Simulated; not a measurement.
GaSiGeN in space group R3m (No. 160; Ga on 3a, N on 3a, Ge on 3a, Si on 3a) at seven volumes, DFT-r²SCAN with PAW potentials, shape and atoms relaxed at each. One row is withheld.

```tsv
V (Å³/atom)	P (GPa)
15.253	9.83
15.756	?
16.259	2.80
16.762	0.00
17.265	-2.43
17.768	-4.48
18.270	-6.22
```

**Question.** Fit the shown pressures and predict the withheld one.

**Answer.** Third-order Birch–Murnaghan: P = (3/2)B₀(x^(7/2) − x^(5/2))[1 + (3/4)(B′ − 4)(x − 1)] with x = (V₀/V)^(2/3). Least squares on the six rows gives V₀ = 16.760 Å³/atom, B₀ = 86.15 GPa, B′ = 4.06. At V = 15.756, x = 1.0420 and P = 6.03 GPa. The run itself gave 6.01 GPa.

The crystal is hypothetical: its elements were put on the sites of a known structure type, and neither database checked (COD, Materials Project) lists it. The r²SCAN relaxation kept the symmetry of its start; its stability against distortions is not shown here. Its formation energy is positive at this level, so it is unstable against separation into the elements and at best metastable.

Potentials: the earlier of the program's two PAW sets. The files were generated under PBE; for other functionals the program regenerates the frozen cores, and for LDA and PBEsol the local potential too.
